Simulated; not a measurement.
**Lattice vibrations of BaZn2 at Γ**

Theory: DFT PBE, scalar-relativistic, plane waves, PAW. Plane waves to 420 eV; Γ-centred k mesh 8×8×8; Fermi-Dirac smearing of 0.15 eV. No spin polarisation. Phonons by linear response, acoustic sum rule imposed.

The cell, relaxed at this level:
```
CELL_PARAMETERS angstrom
0.00000 4.26533 4.26533
4.26533 0.00000 4.26533
4.26533 4.26533 0.00000
ATOMIC_POSITIONS crystal
Ba 0.25000 0.25000 0.25000
Ba 0.00000 0.00000 0.00000
Zn 0.62500 0.62500 0.62500
Zn 0.12500 0.62500 0.62500
Zn 0.62500 0.12500 0.62500
Zn 0.62500 0.62500 0.12500
```

The structure comes from a generated guess, relaxed at this level; another structure or a mixture of phases may lie lower. In a metal, frequencies depend on the k mesh and the smearing, soft modes most. Spin–orbit coupling is left out, which matters for heavy elements.

(1) Is this structure stable against zone-centre distortions?

(2) List the optical modes at Γ (i marks imaginary ones).

Results:

(1) Yes, at Γ: no optical mode is imaginary. Strains and other wave vectors aren't tested by this run.

(2)
| frequency (cm⁻¹) | degeneracy |
| --- | --- |
| 41 | 3 |
| 77 | 2 |
| 79 | 1 |
| 91 | 3 |
| 97 | 3 |
| 105 | 3 |

Time and hardware: the PBE phonon run behind this took 13 min of wall time on one thread of Arm Neoverse N1, with a peak memory of 1.7 GiB. Launch command: `dft run input.yaml --threads 1 --pin off --max-ram 2560MiB --backend cpu --events-out ev --progress --plain --runs-dir out`. The host was shared, so the time is rough. The program was a development build.
